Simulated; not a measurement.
Data:

MnP:
```xyz
8
Lattice="5.1399 0.0000 0.0000 0.0000 3.0753 0.0000 0.0000 0.0000 5.7937" Properties=species:S:1:pos:R:3 pbc="T T T"
Mn     0.0270     0.7688     4.0302
Mn     5.1129     2.3064     1.7635
Mn     2.5430     2.3064     1.1334
Mn     2.5969     0.7688     4.6604
P      0.9537     0.7688     0.3909
P      4.1862     2.3064     5.4028
P      1.6163     2.3064     3.2878
P      3.5236     0.7688     2.5060
```
The run is spin-polarised.

This is the PBEsol-relaxed structure.

**Question.** All from PBEsol in a plane-wave PAW code, unless another level is named. Estimate the magnetic order.

**Answer.** ferromagnetic.

Space group Pnma. The first step of the workflow began from a Materials Project structure, measured or hypothetical; the Crystallography Open Database files this formula in space group No. 62, but the cells were not matched. Whether it is the stable phase at ambient conditions was not checked. The cell was relaxed with PBEsol under the symmetry of its start; its stability against distortions is not shown here. The final state is ferromagnetic, chosen from 5 collinear starts compared on coarse meshes (ties went to the first, and starts can fall back to one state), not a proven ground state.

Potentials: the later of the program's two PAW sets.
